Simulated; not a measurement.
A starting guess for WN:

```yaml
crystal:
  lattice:
    - [2.89000, 0.00000, 0.00000]
    - [-1.44500, 2.50281, 0.00000]
    - [0.00000, 0.00000, 2.83000]
  atoms:
    - { symbol: N, position: [0.00000, 0.00000, 0.00000] }
    - { symbol: W, position: [0.33333, 0.66667, 0.50000] }
```

Question: What pressure does the unnamed program at the PBEsol level (PAW) find here?

Answer: -5.5 GPa.

Question: Cell and atoms are relaxed under the start's symmetry. What changes?

Answer: The volume shrinks by 1.7 % and the energy changes by -12 meV/atom; space group P-6m2. Structure at the end of this first relaxation, on a coarse k-mesh:
```yaml
crystal:
  lattice:
    - [2.83500, 0.00000, 0.00000]
    - [-1.41750, 2.45518, 0.00000]
    - [0.00000, 0.00000, 2.89006]
  atoms:
    - { symbol: N, position: [0.00000, 0.00000, 0.00000] }
    - { symbol: W, position: [0.33333, 0.66667, 0.50000] }
```

The workflow started from an entry of the Crystallography Open Database (COD), which files this formula under 2 space groups. Its standing as an ambient phase is unchecked. The cell was relaxed with PBEsol under the symmetry of its start; its stability against distortions is not shown here. The run is not spin-polarised. Scalar-relativistic: spin–orbit coupling is off unless named, which matters more the heavier the elements.

Potentials: the earlier of the program's two PAW sets. The files were generated under PBE; for other functionals the program regenerates the frozen cores, and for LDA and PBEsol the local potential too.
